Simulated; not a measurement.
CaP₆ and its competing phases

Theory: DFT PBE+D3(BJ), scalar-relativistic, plane waves, PAW. Settings: cutoff 420 eV, Γ-centred meshes spaced at most about 0.3 Å⁻¹, and about 0.25 Å⁻¹ or finer for metals (2π included), Gaussian smearing. No spin polarisation.

Formation energies are uncorrected and refer to the elements' standard structures at the same level. The references include black phosphorus.

Temperature and zero-point effects are left out.

The competitors are the elements and 3 reference phases of this chemical system (from databases or known types: Ca5P8, CaP, CaP3), relaxed at the same level; other known phases may be missing.

The candidate was reached from: Ca between sheets of the As type, stage 1.

```cif
data_structure
_symmetry_space_group_name_H-M 'P 1'
_symmetry_Int_Tables_number 1
_cell_length_a 5.6292
_cell_length_b 5.6292
_cell_length_c 5.8042
_cell_angle_alpha 99.543
_cell_angle_beta 99.543
_cell_angle_gamma 118.212
_cell_volume 153.39
loop_
_atom_site_label
_atom_site_type_symbol
_atom_site_fract_x
_atom_site_fract_y
_atom_site_fract_z
_atom_site_occupancy
Ca1 Ca 0.50000 0.50000 0.50000 1
P1 P 0.36619 0.02876 0.11037 1
P2 P 0.70491 0.70491 0.11238 1
P3 P 0.02876 0.36619 0.11037 1
P4 P 0.63381 0.97124 0.88963 1
P5 P 0.97124 0.63381 0.88963 1
P6 P 0.29509 0.29509 0.88762 1
```

The lowest competing mixture at this composition:

```csv
phase,space group,source,share of atoms,ΔE_f (eV/atom)
P,-,element,0.4286,-0.0491
CaP3,P-1 (No. 2),Materials Project,0.5714,-0.717
```

The lowest database cell of P (-0.0491) lies slightly below the reference, hence the non-zero entry.

Problem. What are the hull's energy here, the candidate's formation energy and its margin?

Solution. The hull lies at -0.431 eV/atom, the weighted sum of the last column. The candidate has -0.138 eV/atom, which is 0.29 eV/atom above it. The candidate matches no cell in the subsets of the Crystallography Open Database and the Materials Project at hand. The margin is far too high for a likely synthesis. It holds P–P nets (shortest 2.23 Å).
